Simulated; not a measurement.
**Debye temperature against density: a fit and a prediction**

Computed values for 6 crystals follow; one value of Debye temperature is withheld.

Computed with a plane-wave PAW program. Debye temperature: r²SCAN, elastic tensor, Hill average; density: r²SCAN, relaxed cell.

Spin–orbit coupling is left out unless named.

```csv
crystal,density (g/cm³),Debye temperature (K)
LiTaO3 (R3c),7.45,531
BeO (wurtzite),3.03,1280
LiI (rock salt),4.08,…
MgAl2O4 (spinel),3.58,858
GeO2 (rutile),6.22,768
sapphire (α-Al2O3),3.99,1040
```

Problem. Use the 5 complete rows to fit a straight line of ln(Debye temperature) on ln(density), then estimate Debye temperature for LiI.

Solution. Logarithms (x, y): LiTaO3 (2.008, 6.275); BeO (1.109, 7.155); MgAl2O4 (1.275, 6.755); GeO2 (1.828, 6.644); sapphire (1.384, 6.947). Means: x̄ = 1.521, ȳ = 6.755. Sums of products about the means: Sxx = 0.5804, Sxy = −0.4589. Slope k = −0.4589/0.5804 = −0.791; intercept c = 6.755 − (−0.791) × 1.521 = 7.958; r² = 0.83. For LiI, x = 1.406, so y = 7.958 + (−0.791) × 1.406 = 6.846 and Debye temperature = e^(6.846) = 940 K.

The calculation gives 200 K, 79 % below the estimate. The fitted rows scatter by 16 % (standard error of the fit), so this miss is over twice the scatter, in the logarithm; the row farthest from the line is MgAl2O4. The usual reason for the trend: heavy atoms slow sound and lower Θ. Stiffness counts as well, and density doesn't show it: the fitted rows are all stiff oxides, while LiI is a soft, weakly bonded iodide, so the line puts it far too high. The line is a summary of these rows, no law.

Where several phases of a formula are at hand, those over 0.1 eV/atom above the lowest were not drawn (by r²SCAN where it compared them, else by the largest value; a layered or molecular lowest phase counts only with a dispersion term); other phases could lie lower still. The rows are a sample with a lean to familiar crystals, kept because the fitted rows follow a line with r² over 0.75 in the expected sense, which many samples do not; the withheld row is never an end of the range. Limits of the draw: gap over 1 eV but for Si, Ge and GaAs, no magnets; for moduli and speeds, an anisotropy index under 2.5, no layered crystals; no unfamiliar magnets, and cubic perovskites only if shown or known to be stable. As a rule kept out of such tables: 4f compounds, open-shell compounds run without a Hubbard term, cells found unstable in the tests at hand, cells close to a higher symmetry, and runs set to a pressure or over 12 % in volume from the crystal's fullest run.
